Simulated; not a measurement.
The end point of a relaxation of LiNbO₃. Level of theory: PBE (plane waves to 420 eV, PAW, scalar-relativistic).

```cif
data_Li2Nb2O6
_chemical_formula_sum 'Li2 Nb2 O6'
_space_group_name_H-M_alt 'P 1'
_space_group_IT_number 1
_cell_length_a 5.49889
_cell_length_b 5.49889
_cell_length_c 5.49889
_cell_angle_alpha 56.709
_cell_angle_beta 56.709
_cell_angle_gamma 56.709
loop_
_space_group_symop_operation_xyz
  'x, y, z'
loop_
_atom_site_label
_atom_site_type_symbol
_atom_site_fract_x
_atom_site_fract_y
_atom_site_fract_z
_atom_site_occupancy
Li1 Li 0.25000 0.25000 0.25000 1
Li2 Li 0.75000 0.75000 0.75000 1
Nb1 Nb 0.00000 0.00000 0.00000 1
Nb2 Nb 0.50000 0.50000 0.50000 1
O1 O 0.63038 0.86962 0.25000 1
O2 O 0.25000 0.63038 0.86962 1
O3 O 0.86962 0.25000 0.63038 1
O4 O 0.36962 0.13038 0.75000 1
O5 O 0.75000 0.36962 0.13038 1
O6 O 0.13038 0.75000 0.36962 1
```

Find the space group and the Wyckoff positions (tolerance 0.01 Å).

Space group R-3c, hexagonal axes (No. 167); a = b = 5.2231 Å, c = 13.7948 Å, α = β = 90.00°, γ = 120.00°

| atom | site | symmetry | x | y | z |
|---|---|---|---|---|---|
| Li | 6a | 32 | 0.0000 | 0.0000 | 0.2500 |
| Nb | 6b | -3. | 0.0000 | 0.0000 | 0.0000 |
| O | 18e | .2 | 0.3804 | 0.3804 | 0.2500 |

This is the AFLOW prototype ABC3_hR10_167_a_b_e (as in LiNbO3).

Give the shortest distances between elements (the closest pairs, up to four, under 3.6 Å).

Li–O 1.99 Å; Nb–O 2.00 Å; O–O 2.82 Å; Li–Nb 3.23 Å.

```yaml
volume_per_atom: 10.86 Å³
```

No spin polarisation in the result.

The run could not lose the symmetry of its start, so the end can be a saddle point.

This is a high-temperature form of LiNbO3; at low temperature it distorts.
